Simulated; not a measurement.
According to plane-wave PAW PBEsol, CdTe in the rock salt structure (Fm-3m) relaxes to a = 5.997 Å. Cd has 6 nearest neighbours from 3.00 Å (octahedral); Te has 6 nearest neighbours from 3.00 Å (octahedral). Against the elements it lies at -0.26 eV/atom, with no fitted shifts.

Electronic character: metallic (no gap). Gap from PBEsol with spin–orbit coupling: none (metallic).

The bulk modulus is 56.1 GPa. The relaxed-ion elastic constants in GPa are C11 = 103, C12 = 33.3, C44 = 17.0. The elastic constants imply a Debye temperature near 195 K.

This is a known high-pressure phase of the composition, computed here at zero pressure and temperature. The cell was relaxed with PBEsol under the symmetry of its start; whether a distortion lowers the energy is not shown. As this level gives no gap, shear constants depend on the k-mesh and smearing (Fermi–Dirac, 0.1 eV here). The references are the lowest solids computed at this level, not always the standard phases. Spin–orbit coupling is left out wherever it is not named.

Potentials: the later of the program's two PAW sets.
